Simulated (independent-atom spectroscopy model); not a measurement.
## Electron backscattering and penetration of LuHO₂

Material: LuHO₂, density 8.614 g/cm³ (from a DFT-relaxed cell). Monte Carlo simulation with 6000 electron tracks, free-atom Dirac elastic cross sections and the Joy-Luo stopping power; no straggling, secondaries or channelling.

Input settings:

```yaml
task: "sem"
elements: ["Lu", "H", "O"]
counts: [1, 1, 2]
density: 8.614   # g/cm^3
beam_energy: [3, 10, 25]   # keV
tilt: 30   # deg
```

Beam tilt 30° from the normal.

```tsv
beam (keV)	backscatter coefficient	mean exit energy / beam energy	depth holding 99 % of tracks (nm)	median deposition depth (nm)	radius holding 90 % of exits (nm)
3	0.40	0.71	65	18	30
10	0.43	0.76	370	100	190
25	0.46	0.76	1600	440	850
```

Run: 0.82 s of CPU time on 1 thread of Intel(R) Xeon(R) Processor @ 2.60GHz (shared host), peak memory 0.87 GiB.
